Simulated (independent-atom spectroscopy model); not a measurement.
Monte Carlo simulation with 6000 electron tracks, free-atom Dirac elastic cross sections and the Joy-Luo stopping power; no straggling, secondaries or channelling. Densities come from database cells, mostly DFT-relaxed, and some compounds are hypothetical. Beam energy 5 keV, normal incidence.

Q: Which material comes closest to a target of 110 for depth holding 99 % of tracks (nm)?
A. Li₂GeF₆ (3.706 g/cm³)
B. CeMgPt (8.767 g/cm³)
C. Er₂Ni₁₂As₇ (9.206 g/cm³)
D. CeCrSe₂O (6.392 g/cm³)

A: C. The values are Er₂Ni₁₂As₇ 110; CeMgPt 140; CeCrSe₂O 170; Li₂GeF₆ 240.

Run times: 4 timed runs behind this (inputs of 9 to 21 atoms) needed 0.45 to 2.4 s of wall time each, on one thread of Intel Xeon at 2.6 GHz (Ice Lake). The hosts were shared with other jobs.
